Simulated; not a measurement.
GdBr:
```xyz
4
Lattice="3.8479 0.0000 0.0000 -1.9239 3.3324 0.0000 0.0000 0.0000 9.9690" Properties=species:S:1:pos:R:3 pbc="T T T"
Gd     1.9239     1.1108     8.5579
Gd     0.0000     2.2216     1.4111
Br     1.9239     1.1108     3.3365
Br     0.0000     2.2216     6.6325
```
The run started spin-polarised and ended ferromagnetic.

Relaxed with r²SCAN+D4.

Q: Tabulate the valence density and the electron localisation function along the shortest Gd–Gd contact (3.59 Å), DFT-r²SCAN+D4 with PAW potentials.

A: 

| distance from Gd (Å) | density (e/Å³) | ELF |
|---|---|---|
| 0.36 | 9.86 | 0.70 |
| 0.54 | 6.06 | 0.84 |
| 0.72 | 2.91 | 0.82 |
| 0.90 | 1.20 | 0.68 |
| 1.08 | 0.49 | 0.39 |
| 1.26 | 0.22 | 0.16 |
| 1.44 | 0.13 | 0.12 |
| 1.62 | 0.11 | 0.18 |
| 1.80 | 0.10 | 0.24 |
| 1.98 | 0.11 | 0.18 |
| 2.15 | 0.13 | 0.12 |
| 2.33 | 0.22 | 0.16 |
| 2.51 | 0.49 | 0.39 |
| 2.69 | 1.20 | 0.68 |
| 2.87 | 2.91 | 0.82 |
| 3.05 | 6.06 | 0.84 |
| 3.23 | 9.86 | 0.70 |

The density is the valence pseudo-density with augmentation charge, so density and ELF within about 1 Å of a nucleus are not all-electron values.

Space group P-3m1. The first step of the workflow began from a Materials Project structure, measured or hypothetical; the Crystallography Open Database copy checked does not list it. Its standing as an ambient phase is unchecked. The r²SCAN+D4 relaxation kept the symmetry of its start; its stability against distortions is not shown here. Spin order of the final state: ferromagnetic, chosen from 2 collinear starts compared on coarse meshes (ties went to the first, and starts can fall back to one state), not a proven ground state. Caveat: open 4f shells can settle in a state that is not the lowest. Other orbital occupations within this spin state were not tried. No Hubbard U is applied. Spin–orbit coupling is left out wherever it is not named.

Potentials: the later of the program's two PAW sets.
